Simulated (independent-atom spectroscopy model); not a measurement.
Simulated ion backscattering from a thin film (Rutherford cross sections with L'Ecuyer screening, mean atomic weights, no energy loss or resonances); ideal resolution, and atoms about as light as the ion give no peak. Conditions: 1 MeV ⁴He ions, scattering angle 170°.

Task: Which composition gives this spectrum?

| energy (keV) | relative intensity |
| --- | --- |
| 517 | 1.7 |
| 763 | 18.7 |
| 905 | 100.0 |

In this model the signal per atom, relative to the largest, is 0.0331 for the peak at 517, 0.187 for the peak at 763, 1.00 for the peak at 905.

A. TbMgNi
B. Tb₄MgNi
C. Tb₉Mg₅Ni₄
D. Tb₂MgNi₂

Result: D. Assignments: 517 Mg, 763 Ni, 905 Tb. Intensity over signal per atom gives Mg 1.7/0.0331 ≈ 50, Ni 18.7/0.187 ≈ 100, Tb 100.0/1.00 ≈ 100, in the ratio 1 : 2 : 2.
